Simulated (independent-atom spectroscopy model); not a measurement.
Model calculation of the angle-resolved photoelectron peak ratio of a uniform film on a substrate, with effective attenuation lengths from TPP-2M inelastic mean free paths (nominal band gaps) corrected for elastic scattering by the single-scattering albedo, Dirac-Hartree-Slater cross sections, magic-angle geometry in the dipole approximation. Angles are from the surface normal. Film Si (2.21 g/cm³) on MgO (3.58 g/cm³), photon energy 5414.7 eV, peaks Si 1s (film) and Mg 1s (substrate).

Attenuation lengths: 6.52 nm for the film peak in the film, 7.36 nm for the substrate peak in the film and 7.19 nm in the substrate.

**Question.** The model is R = R∞·[1 − exp(−d/(L_f cos θ))]/exp(−d/(L_s cos θ)), with L_f and L_s the lengths of the film and substrate peaks in the film, and R∞ = 1.433 the ratio of the two bulk signals. How thick is the film?

```tsv
emission angle (°)	film/substrate ratio
0	0.229
10	0.232
20	0.244
30	0.266
40	0.304
45	0.332
50	0.368
55	0.417
```

**Answer.** d = 0.98 nm. At normal emission 1 − exp(−d/L_f) = 0.140 and exp(−d/L_s) = 0.875, which gives R ≈ 0.229.
